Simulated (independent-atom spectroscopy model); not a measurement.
# GaCo₄Ge₃: electron backscattering and penetration

Material: GaCo₄Ge₃, density 8.877 g/cm³ (from a DFT-relaxed cell). Monte Carlo simulation with 6000 electron tracks, free-atom Dirac elastic cross sections and the Joy-Luo stopping power; no straggling, secondaries or channelling.

Input settings:

```yaml
task: "sem"
elements: ["Ga", "Co", "Ge"]
counts: [1, 4, 3]
density: 8.877   # g/cm^3
beam_energy: [2, 20, 50]   # keV
tilt: 45   # deg
```

Beam tilt 45° from the normal.

| beam (keV) | backscatter coefficient | mean exit energy / beam energy | depth holding 99 % of tracks (nm) | median deposition depth (nm) | radius holding 90 % of exits (nm) |
| --- | --- | --- | --- | --- | --- |
| 2 | 0.39 | 0.71 | 27 | 7.0 | 15 |
| 20 | 0.41 | 0.74 | 970 | 280 | 590 |
| 50 | 0.41 | 0.74 | 4600 | 1300 | 2800 |

Run: 2.0 s of CPU time on 1 thread of Intel(R) Xeon(R) Processor @ 2.60GHz (shared host), peak memory 0.87 GiB.
